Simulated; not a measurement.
## What DFT gives for FeF₃

```xyz
4
Lattice="3.9333 0.0000 0.0000 0.0000 3.9333 0.0000 0.0000 0.0000 3.9333" Properties=species:S:1:pos:R:3 pbc="T T T"
Fe    0.0000    0.0000    0.0000
F     1.9666    0.0000    0.0000
F     0.0000    1.9666    0.0000
F     0.0000    0.0000    1.9666
```

Level: PBEsol, with U_eff = 6.35 eV on Fe d (all-electron-ortho-atomic projectors), collinear spin; 420 eV; 6×6×6 Γ-centred mesh; gaussian occupations (width 0.0554 eV); the program, fixed geometry.

Magnetic state (reached from a saved solution, and it need not be the lowest): Fe1 up.

Moments: Fe1 +4.48 μB of spin moment in Bader basins; net size 5.00 μB a cell.
Stress: The pressure is -3.9 GPa (compression positive), so with the atoms held at these fractions the cell would first shrink.
Contacts: Fe–F at 1.97 Å: least valence density 0.56 e/Å³ and ELF 0.12 there. These are pseudo-fields; inside the PAW spheres they differ from the all-electron ones.
Charges: Bader charges in e: Fe +2.18, F -0.73. In the mean Fe gives up most and F takes most.
Electronic structure: The gap is 2.89 eV, indirect or between spins (the least direct gap found is 3.76 eV).
Band edges: Within 0.7 eV of the edges, the states project mainly on F p (92 %) below the gap and on Fe d (91 %) above it.

Origin: a known structure type with other elements, at an estimated volume, so it need not be a known compound. Caveats: gaps of Fe, Co and Ni magnets come out low on these datasets.

The run behind this (4 atoms in its input) took 27 s (wall time) on one thread (processor not recorded). The program was a development build.
